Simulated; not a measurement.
## NMR crystallography of Bi2S3: given against relaxed positions

Start: an entry of the Crystallography Open Database (COD), taken as it stands.

Space group Pnma (No. 62); a = 11.3190, b = 3.9920, c = 11.1700 Å.

```csv
site,Wyckoff,site symmetry,x,y,z
Bi1,4c,.m.,0.3402,0.2500,0.4655
Bi5,4c,.m.,0.4838,0.7500,0.1744
S9,4c,.m.,0.2841,0.7500,0.3062
S13,4c,.m.,0.3767,0.2500,0.0578
S17,4c,.m.,0.5490,0.2500,0.3710
```

One atom of each set is listed.

The numbers come from a DFT calculation (PBE, plane waves and PAW, scalar-relativistic, 420 eV cutoff, Γ-centred 3×7×3 k-points, Fermi–Dirac smearing 0.02 eV).

The largest force at the start is 0.22 eV/Å. Relaxing the ions at fixed cell moves them by 0.037 Å at most (atom 8, Bi) and 0.026 Å rms. End positions:

Bi1 (0.3383, 0.2500, 0.4682)
Bi5 (0.4870, 0.7500, 0.1751)
S9 (0.2841, 0.7500, 0.3075)
S13 (0.3779, 0.2500, 0.0564)
S17 (0.5499, 0.2500, 0.3708)

| site | moved (Å) | first shell before | first shell after | V_zz before (10²¹ V/m²) | η before |
| --- | --- | --- | --- | --- | --- |
| Bi1 | 0.037 | 7 S at 2.59–3.33 Å | 7 S at 2.63–3.31 Å | -25.1 | 0.04 |
| Bi5 | 0.037 | 7 S at 2.67–3.41 Å | 7 S at 2.70–3.37 Å | -9.76 | 0.96 |
| S9 | 0.014 | 3 Bi at 2.70–2.75 Å | 3 Bi at 2.73–2.75 Å | -2.73 | 0.34 |
| S13 | 0.021 | 5 Bi at 2.67–3.33 Å | 5 Bi at 2.70–3.31 Å | -9.27 | 0.25 |
| S17 | 0.011 | 5 Bi at 2.59–3.06 Å | 5 Bi at 2.63–3.04 Å | 4.73 | 0.86 |

(1) How do the gradients change?

Answers

(1) 

```csv
site,V_zz after,η after,change of V_zz
Bi1,-19.20,0.08,+5.89
Bi5,-7.55,0.99,+2.21
S9,-2.59,0.33,+0.14
S13,-8.84,0.16,+0.43
S17,4.14,0.94,-0.59
```

The largest change of V_zz is on Bi1, from -25.1 to -19.20. In per cent, |V_zz| changes by -23 on Bi, -12 to -5 on S (all sites that start above 0.5).

Spin–orbit coupling is left out, which by the program's warning shifts gradients at and beside heavy atoms such as Bi by some per cent, and by up to a factor of two.

Run times: of two timed runs behind this (inputs of 20 atoms), the shorter took 59 s of wall time and the longer 2.9 min, on 2 threads of Intel Xeon at 2.5 GHz (Skylake/Cascade Lake). Launch command: `dft run input.yaml --threads 2 --pin off --max-ram 5120MiB --backend cpu --events-out ev --progress --plain --runs-dir out`. The hosts were shared, so the times are rough. The program was a development build.
